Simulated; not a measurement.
An input:

Input:
```yaml
crystal:
  lattice:
    - [5.0878330584, 0.0, 0.0]
    - [0.0, 5.0878330584, 0.0]
    - [0.0, 0.0, 26.0]
  periodic: [true, true, false]
  atoms:
    - { symbol: Ti, position: [0.1789918215, 0.6789918215, 0.5] }
    - { symbol: Ti, position: [0.8210081785, 0.3210081785, 0.5] }
    - { symbol: Ti, position: [0.3210081785, 0.1789918215, 0.5] }
    - { symbol: Ti, position: [0.6789918215, 0.8210081785, 0.5] }
kpoints:
  mp_grid: { grid: [12, 12, 1] }
basis: { xc_grid: 2 }
hamiltonian:
  xc: pbe
  pseudopotentials: { kind: paw }
scf:
  occupations: { method: gaussian, width: 0.1 }
relax:
  f_tol: 0.002
  max_steps: 80
  cell: { stress_2d_tol: 0.01 }
output:
  eigenvalues: true
```

Question: How many symmetry operations and irreducible k-points will the run report?

Answer: 16 operations, 28 of 144 k-points.

Question: With a cutoff of 420 eV, how many plane waves at Γ?

Answer: 13135.

It took around 4 core-minutes (rough) on shared server cores.

Space group P4/mbm. The layer was typed in or built on a layer type; whether it exists free-standing was not checked. It is flat by the symmetry kept. The cell was relaxed with PBE under the symmetry of its start; its stability against distortions is not shown here. No spin polarisation was allowed.

Potentials: the later of the program's two PAW sets.

The program is a plane-wave DFT code.
